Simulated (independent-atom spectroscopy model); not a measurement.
Peak areas are calculated for a homogeneous solid (computed cross sections, dipole angular factors, TPP-2M paths, tabulated binding energies of the elements, no chemical shifts). The TPP-2M gap parameter is set to 0, which shortens the paths if the solid is an insulator. Listed are full shells bound by more than 14 eV, with kinetic energy above 150 eV and area above 1 % of the strongest (a doublet is listed only if both partners pass the cuts on binding and kinetic energy, and then whole if its stronger partner passes 1 %); Auger lines and the 2s levels of N, O and F are left out, and shallow levels are bands in real solids. Conditions: photon energy 1486.7 eV, 90° between source and analyser; density 6.03 g/cm³.

Question: Every element of the compound shows at least one peak. Which elements are present, and in what ratio?

| binding energy (eV) | relative intensity |
| --- | --- |
| 14.8 | 3.1 |
| 17.0 | 1.5 |
| 30.3 | 1.7 |
| 41.7 | 12.1 |
| 88.6 | 20.0 |
| 89.9 | 23.6 |
| 91.4 | 10.4 |
| 92.6 | 16.5 |
| 139.8 | 11.8 |
| 141.2 | 18.7 |
| 146.2 | 9.7 |
| 178.6 | 18.9 |
| 192.0 | 9.2 |
| 204.7 | 9.6 |
| 253.5 | 7.9 |
| 532.0 | 16.8 |
| 780.5 | 100.0 |
| 795.7 | 67.8 |
| 1021.8 | 87.9 |
| 1044.9 | 43.7 |
| 1063.0 | 34.5 |
| 1137.0 | 13.9 |
| 1196.2 | 22.5 |
| 1293.0 | 7.9 |

In this model the signal per atom, relative to the largest, is 1.00 for the peak at 780.5, 0.187 for the peak at 141.2, 0.586 for the peak at 1021.8, 0.168 for the peak at 532.0.

Answer: Ba₂Zn₃As₂O₂. Assignments: 14.8 Ba 5p3/2, 17.0 Ba 5p1/2, 30.3 Ba 5s, 41.7 As 3d, 88.6 Zn 3p3/2, 89.9 Ba 4d5/2, 91.4 Zn 3p1/2, 92.6 Ba 4d3/2, 139.8 Zn 3s, 141.2 As 3p3/2, 146.2 As 3p1/2, 178.6 Ba 4p3/2, 192.0 Ba 4p1/2, 204.7 As 3s, 253.5 Ba 4s, 532.0 O 1s, 780.5 Ba 3d5/2, 795.7 Ba 3d3/2, 1021.8 Zn 2p3/2, 1044.9 Zn 2p1/2, 1063.0 Ba 3p3/2, 1137.0 Ba 3p1/2, 1196.2 Zn 2s, 1293.0 Ba 3s. Intensity over signal per atom gives Ba 100.0/1.00 ≈ 100, As 18.7/0.187 ≈ 100, Zn 87.9/0.586 ≈ 150, O 16.8/0.168 ≈ 100, in the ratio 2 : 2 : 3 : 2.
